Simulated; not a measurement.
Relaxed candidate structures of CrFe$_{3}$:

A. Immm (No. 71), oI8; a = 2.898 Å, b = 3.969 Å, c = 7.979 Å, α = β = γ = 90.00°; Fe 2a (0.000, 0.000, 0.000); Cr 2c (0.000, 0.000, 0.500); Fe 4j (0.000, 0.500, 0.249); ferrimagnetic in a cell of 4 atoms

B. Cmmm (No. 65), oS8; a = 2.8601 Å, b = 3.9728 Å, c = 8.0288 Å, α = β = γ = 90.00°; Fe 4k (0.000, 0.000, 0.251); Fe 2b (0.000, 0.500, 0.000); Cr 2c (0.000, 0.500, 0.500); ferrimagnetic (small Cr moment opposite to Fe)

Q: Order them by energy per atom (lowest first) at the level PBE (plane waves to 420 eV, PAW, scalar-relativistic).

A: B (reference, the lowest among the structures calculated here), A (+0.02 eV/atom)

2 runs with a doubtful electronic state, a coarser numerical grid, an end not at rest or a source that can't be used are left out. Each run could gain symmetry but not lose that of its start, so entries can be saddle points. All of these are generated cells (placed on structure types, drawn at random, substituted or restacked) that were not matched to a known phase here. Each structure is listed in the lowest spin state found for it. The real structure of this composition may not be among these, and whether this composition forms is not checked here. Static energies at zero pressure. Each cell has its own k-point mesh; energy differences are given only to the digits this allows. Spin states reached: ferrimagnetic in both; spin orders were not searched systematically.
